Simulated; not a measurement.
**ScCd, single run**

input.yaml:

```yaml
crystal:
  lattice:
    - [0.0, 2.614028, 2.614028]
    - [2.614028, 0.0, 2.614028]
    - [2.614028, 2.614028, 0.0]
  atoms:
    - { symbol: Sc, position: [0.5, 0.5, 0.5] }
    - { symbol: Cd, position: [0.0, 0.0, 0.0] }
  symmetry: { tolerance: 0.0003 }
kpoints:
  mp_grid: { grid: [6, 6, 6], shift: [0, 0, 0] }
magnetization:
  spin_polarized: false
scf:
  occupations: { method: gaussian, width: 0.01 }
hamiltonian:
  pseudopotentials: { kind: paw }
  xc: r2scan
  hubbard: { sites: [{ species: Sc, l: d, u_eff: 8.0 }], double_counting: fll }
basis:
  ecutwfc: 500
output:
  forces: true
  stress: true
  eigenvalues: true
  write_density: true
  write_potential: true
  elf: true
  volumetric_format: npy
```

The command:

```bash
dft run input.yaml --threads 1 --pin off --max-ram 2560MiB --backend cpu --events-out ev --progress --plain --runs-dir out
```

Origin of the cell: a known structure type with other elements, at an estimated volume, so it need not be a known compound.

Output (shortened):

```
Sc: projections on atomic orbitals take those of the free atom [Ne] 3s2 3p6 3d1 4s2, of charge +0.00 (hamiltonian.pseudopotentials.projection_atoms); the dataset's partial waves leave at most […]
Cd: projections on atomic orbitals take those of the free atom [Ar 3d10] 4s2 4p6 4d10 5s2, of charge +0.00 (hamiltonian.pseudopotentials.projection_atoms); the dataset's partial waves leave a […]
Pseudopotentials: kind: paw
Pseudopotential: Sc, paw, valence charge 11, recommended cutoff 500 eV (meta_gga), Sc.paw
Pseudopotential: Cd, paw, valence charge 20, recommended cutoff 500 eV (meta_gga), Cd.paw
Functional definition: r2SCAN
  exchange = r2scan_x(k0 = k0, k1 = k1, a1 = a1)
  correlation = r2scan_c
Crystal: 2 atoms, lattice volume = 35.724 Å³
Basis set: ecut = 500 eV, 893 PW (Γ), exchange–correlation on 108×108×108 points (64 copies of the dense FFT grid, shifted against one another)
Bands: 20, of which v1, the nominal top of the filled ones, is band 16 counted from 1 (15 counted from 0)
[… 9 lines left out …]
Initial density: superposition of atomic densities (chi_scale 0.1, normalization cell, long waves kept (reshape's long-wave potential 0.00 eV rms))
Functional: x = r2scan, c = r2scan; τ floored in thin density (d = 2e-4 eV/Å³)
SCF iter   1: F=—  HF=-10400.610444 eV  Δρ=6.89e-2  dr2=1.76e0  dr2_τ=2.30e-2
SCF iter   2: F=—  HF=-10400.366247 eV  Δρ=2.90e-2  dr2=3.52e-1  dr2_τ=1.72e-2  defer=9
SCF iter   3: F=—  HF=-10400.481985 eV  Δρ=9.63e-3  dr2=4.18e-2  dr2_τ=2.16e-3  defer=9
SCF iter   4: F=—  HF=-10400.498561 eV  Δρ=8.56e-3  dr2=2.77e-2  dr2_τ=2.11e-3  defer=9
SCF iter   5: F=—  HF=-10400.489942 eV  Δρ=1.15e-3  dr2=3.23e-4  dr2_τ=1.53e-5  defer=9
SCF iter   6: F=—  HF=-10400.490616 eV  Δρ=1.02e-3  dr2=3.84e-4  dr2_τ=1.10e-5  defer=9
SCF iter   7: F=—  HF=-10400.489999 eV  Δρ=8.07e-4  dr2=2.82e-4  dr2_τ=8.30e-6  defer=9
SCF iter   8: F=—  HF=-10400.489124 eV  Δρ=1.09e-3  dr2=5.25e-4  dr2_τ=1.16e-5  defer=9
SCF iter   9: F=—  HF=-10400.489986 eV  Δρ=7.22e-4  dr2=2.27e-4  dr2_τ=4.84e-6  defer=9
SCF iter  10: F=—  HF=-10400.491361 eV  Δρ=1.35e-3  dr2=7.85e-4  dr2_τ=1.64e-5  defer=9  recentre
[… 17 lines left out …]
SCF iter  28: F=-10400.492199 eV  HF=-10400.491446 eV  Δρ=1.35e-3  dr2=7.70e-4  dr2_τ=1.77e-5  defer=9
SCF iter  29: F=-10400.492551 eV  HF=-10400.491909 eV  Δρ=1.26e-3  dr2=6.91e-4  dr2_τ=1.53e-5  defer=9
SCF iter  30: F=-10400.492119 eV  HF=-10400.491355 eV  Δρ=1.34e-3  dr2=7.68e-4  dr2_τ=1.69e-5  defer=9
SCF iter  31: F=-10400.490381 eV  HF=-10400.490150 eV  Δρ=7.48e-4  dr2=2.40e-4  dr2_τ=5.34e-6
SCF iter  32: F=—  HF=-10400.522143 eV  Δρ=1.84e-3  dr2=5.10e-4  dr2_τ=1.18e-4
SCF iter  33: F=—  HF=-10400.599089 eV  Δρ=1.01e-3  dr2=4.16e-4  dr2_τ=2.20e-5
SCF iter  34: F=—  HF=-10400.601360 eV  Δρ=1.40e-4  dr2=5.42e-6  dr2_τ=2.86e-7
SCF iter  35: F=—  HF=-10400.601360 eV  Δρ=3.97e-5  dr2=4.01e-7  dr2_τ=1.81e-8
SCF iter  36: F=-10400.601360 eV  HF=-10400.601360 eV  Δρ=8.60e-6  dr2=2.85e-8  dr2_τ=1.74e-9
SCF iter  37: F=-10400.601360 eV  HF=-10400.601360 eV  Δρ=8.60e-6  dr2=2.85e-8  dr2_τ=1.74e-9
SCF 1 converged in 37 iterations: F = -10400.601360 eV  dr2 = 2.85e-8
SCF converged after 37 iterations
Free energy (F): -10400.601360 eV
Harris-Foulkes:  -10400.601360 eV  (|F-HF|=2.38e-8)
Internal energy: -10400.601054 eV  (E = F + TS)
E sigma→0 (E₀):  -10400.601207 eV
Entropy (-TS):   -0.000307 eV (-0.153 meV/atom)
Fermi energy:    17.238689 eV
--- Per-component energies (eV) ---
  E_band       = -502.013320
  E_kinetic    = 779.311604
  E_local      = -3661.681502  (includes V_loc(G=0)·N_el)
  E_nonlocal   = 112.329088
  E_hartree    = 1655.035387
  E_xc         = -275.032312
  E_vxc        = -398.246277  (∫ρ·V_xc dr)
  E_hubbard    = 5.526627  (on-site DFT+U / exact-exchange correction)
  E_vhub       = 2.870373  (the Hubbard potential's part of the band-sum identity)
  E_paw        = -5065.348137  (= ΣΔE_a)
  E_vpaw       = -674.644790  (= ΣTr[D̂ρ^β])
  E_aug_tail   = 0.000011  (compensation charges beyond the density's cutoff)
  E_vtau       = 27.980238  (kinetic-family band-sum trace: ∫τ·v_τ [+ j·A + Jᵃ·Aᵃ] dr)
  E_ewald      = -3949.938557
  E_core_change = -0.803263  (= ΣΔE_core)
  E_smearing   = -0.000307  (= −TS)
  Σ components = -10400.601360   (vs F -10400.601360, Δ=0.00e0)
--- Forces (eV/Å), atoms counted from 1 ---
  atom   1  Sc     0.000000     0.000000     0.000000
  atom   2  Cd     0.000000    -0.000000    -0.000000
  max |Σ_I F_I| component: 0.0 eV/Å
--- Stress (GPa, compression-positive) ---
       53.015271       0.000000       0.000000
       -0.000000      53.015271       0.000000
        0.000000       0.000000      53.015271
  P = ⅓ Tr σ = 53.0153 GPa (530.153 kbar)
Occupation matrices written to <dir>
```

Caveats: no moments, though an odd count or open d shells may carry them; the given cell is far from equilibrium, with atoms too close or a volume far off; the k mesh is coarse if the cell is a metal.

Time: 9.5 s on 1 thread of Intel(R) Xeon(R) 6975P-C (Granite Rapids), with other jobs on the host, peak memory 0.42 GiB, from the program's own first density.
